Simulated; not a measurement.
With DFT-PBE+D3(BJ) with PAW potentials, Mg2O in the trigonal phase (R-3m; Mg on 6c, O on 3a) relaxes to a = 3.033 Å, c = 14.920 Å. Mg has 3 nearest neighbours from 2.15 Å (trigonal pyramidal); O has 6 nearest neighbours from 2.15 Å (octahedral). Against the elements it lies at -1.62 eV/atom, with no fitted shifts.

Electronic character: metallic (no gap).

An equation-of-state fit gives a bulk modulus of 802 kbar.

The start of the workflow was typed in or built on a structure type; neither database checked (COD, Materials Project) lists it. Its standing as an ambient phase is unchecked. The PBE+D3(BJ) relaxation kept the symmetry of its start; its stability against distortions is not shown here. The volume moved by -17 % from the start of the relaxation. The references are the lowest solids computed at this level, not always the standard phases (solids in place of the gases).

Potentials: the earlier of the program's two PAW sets.
